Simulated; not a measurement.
Li2O:
```xyz
3
Lattice="0.0000 2.3129 2.3129 2.3129 0.0000 2.3129 2.3129 2.3129 0.0000" Properties=species:S:1:pos:R:3 pbc="T T T"
O      0.0000     0.0000     0.0000
Li     3.4693     3.4693     3.4693
Li     1.1564     1.1564     1.1564
```

Relaxed with PBE.

Q: Give charges and volumes of the independent atoms from Bader basins, PBE in a plane-wave PAW code.

A: 

```
atom  Bader charge (e)  Bader volume (Å³)
----  ----------------  -----------------
O1               -1.71               18.8
Li2              +0.86                3.0
```

Space group Fm-3m (anti-fluorite). The PBE relaxation started from a rhombohedral filed cell and ended cubic. The volume moved by -18 % from the start of the relaxation.

Potentials: the later of the program's two PAW sets.
